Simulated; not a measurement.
Ru:
```xyz
2
Lattice="3.9612 0.0000 0.0000 -1.9806 3.4305 0.0000 0.0000 0.0000 26.0000" Properties=species:S:1:pos:R:3 pbc="T T F"
Ru     0.0000     2.2870    13.0000
Ru     1.9806     1.1435    13.0000
```
Free-standing layer in the xy plane with vacuum along z and no interaction between images.

Relaxed with PBE.

Task: All from the unnamed program at the PBE level (PAW), unless another level is named. Give the dynamical stability at Γ.

Result: unstable, down to 219i cm⁻¹.

Task: Predict the highest zone-centre frequency.

Result: 204 cm⁻¹.

Space group P6/mmm (flat honeycomb-type). The layer was typed in or built on a layer type; whether it exists free-standing was not checked. It is flat by the symmetry kept. The PBE relaxation kept the symmetry of its start. The workflow began spin-polarised and lost its moments. As this level gives no gap, phonon frequencies hold no LO–TO term and depend on the k-mesh and smearing (Fermi–Dirac, 0.1 eV here).

Potentials: the later of the program's two PAW sets.
